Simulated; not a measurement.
Nb$_{2}$SiN:
```
CELL_PARAMETERS angstrom
      3.19475     0.00000     0.00000
     -1.59738     2.76674     0.00000
      0.00000     0.00000    12.16165
ATOMIC_POSITIONS crystal
  Si 0.33333 0.66667 0.75000
  Si 0.66667 0.33333 0.25000
  Nb 0.33333 0.66667 0.09370
  Nb 0.66667 0.33333 0.59370
  Nb 0.66667 0.33333 0.90630
  Nb 0.33333 0.66667 0.40630
  N  0.00000 0.00000 0.00000
  N  0.00000 0.00000 0.50000
```

Relaxed with PBEsol. Special points in fractions of this cell's reciprocal vectors: Γ (0.000, 0.000, 0.000); M (0.500, 0.000, 0.000); K (0.333, 0.333, 0.000); A (0.000, 0.000, 0.500); L (0.500, 0.000, 0.500); H (0.333, 0.333, 0.500).

### Question
List the band energies nearest the Fermi level at these points for DFT-PBEsol with PAW potentials.

### Answer
In eV from the Fermi level; about four levels below and three above (degenerate sets whole), none deeper than 8.9 eV; points with the same levels are listed once.

```json
[
 {"k": "Γ", "below": "-1.24 -1.24 -0.36 -0.36 -0.33", "above": "0.29 0.29 0.58"},
 {"k": "M", "below": "-3.89 -2.96 -2.93 -0.57", "above": "0.13 0.42 0.73"},
 {"k": "K", "below": "-2.11 -0.52 -0.52 -0.51", "above": "0.22 0.22 1.65"},
 {"k": "A", "below": "-0.09 -0.09 -0.09 -0.09", "above": "0.87 0.87 1.44 1.44 1.44 1.44"},
 {"k": "L", "below": "-2.95 -2.95 -0.28 -0.28", "above": "0.61 0.61 1.36 1.36"},
 {"k": "H", "below": "-1.40 -1.40 -0.73 -0.73", "above": "0.50 0.50 1.99 1.99"}
]
```

Space group P6_3/mmc. The start of the workflow was typed in or built on a structure type; neither database checked (COD, Materials Project) lists it. Its standing as an ambient phase is unchecked. The PBEsol relaxation kept the symmetry of its start; its stability against distortions is not shown here. The workflow began spin-polarised and lost its moments. Scalar-relativistic: spin–orbit coupling is off unless named, which matters more the heavier the elements.

Potentials: the earlier of the program's two PAW sets. The files were generated under PBE; for other functionals the program regenerates the frozen cores, and for LDA and PBEsol the local potential too.
